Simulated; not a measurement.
A starting guess for Al:

```xyz
1
Lattice="0.0000 2.0250 2.0250 2.0250 0.0000 2.0250 2.0250 2.0250 0.0000" Properties=species:S:1:pos:R:3 pbc="T T T"
Al     0.0000     0.0000     0.0000
```

**Question.** What pressure does plane-wave PAW LDA find here?

**Answer.** -3.9 GPa.

**Question.** Cell and atoms are relaxed under the start's symmetry. What changes?

**Answer.** The volume shrinks by 5.1 % and the energy changes by -11 meV/atom; space group Fm-3m. Structure at the end of this first relaxation, on a 14×14×14 k-mesh:
```xyz
1
Lattice="0.0000 1.9901 1.9901 1.9901 0.0000 1.9901 1.9901 1.9901 0.0000" Properties=species:S:1:pos:R:3 pbc="T T T"
Al     0.0000     0.0000     0.0000
```

The cell was relaxed with LDA under the symmetry of its start.

Potentials: the later of the program's two PAW sets.
